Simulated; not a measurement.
Question: Each is relaxed and computed with r²SCAN in a plane-wave PAW code. Which is the only metal?
A. WC, CsCl type
B. WSe2, P6_3/mmc (W on 2c, Se on 4f)
C. WS2, P6_3/mmc (W on 2c, S on 4f)
D. SiC, zinc blende

Answer: A, WC, CsCl type. WC: metal; SiC: gap 1.71 eV (indirect); WSe2: gap 1.33 eV (indirect); WS2: gap 1.37 eV (indirect). Constructed cells (a structure type filled with these elements, in neither database checked): WC, CsCl type. Not the usual ambient phase: WC, CsCl type. Weakly bound layers, chains or molecules computed without a dispersion correction, so cells and soft constants are ill determined: WSe2, P6_3/mmc (W on 2c, Se on 4f); WS2, P6_3/mmc (W on 2c, S on 4f). All cells were relaxed under the symmetry of their starts (and spin orders); stability against distortions was not tested throughout. Rows with no word on spin ran without spin polarisation. Spin–orbit coupling is left out wherever it is not named.

Potentials: the earlier of the program's two PAW sets. The files were generated under PBE; for other functionals the program regenerates the frozen cores, and for LDA and PBEsol the local potential too.
